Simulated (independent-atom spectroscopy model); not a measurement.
**X-ray fluorescence of Mg₁₆Al₁₂Ni**

Material: Mg₁₆Al₁₂Ni, density 2.253 g/cm³ (from a DFT-relaxed cell). Calculated with the Sherman equation for a thick sample under monochromatic light: primary fluorescence only, ideal detector. Only a fixed set of main lines is modelled (Kα, Kβ; from Sc Lℓ, Lη, Lα, Lβ1-4,6,15, Lγ1-3; from Gd Mα and Mβ, which are rough), and Siegbahn partners within 80 eV are merged at their weighted mean. Lines under 1 keV or 0.3 % are left out.

Conditions: 30 keV photons, incidence 45°, take-off 45° from the surface.

```
energy (keV)  assignment  relative intensity  depth (μm)
       7.472    Ni Kα1,2               100.0          55
       8.265    Ni Kβ1,3                18.0          73
```

The depth is the 1/e sampling depth of each line in this geometry.

No peak is listed for Mg, Al: its lines are not excited, lie outside the range or fall under the cut.
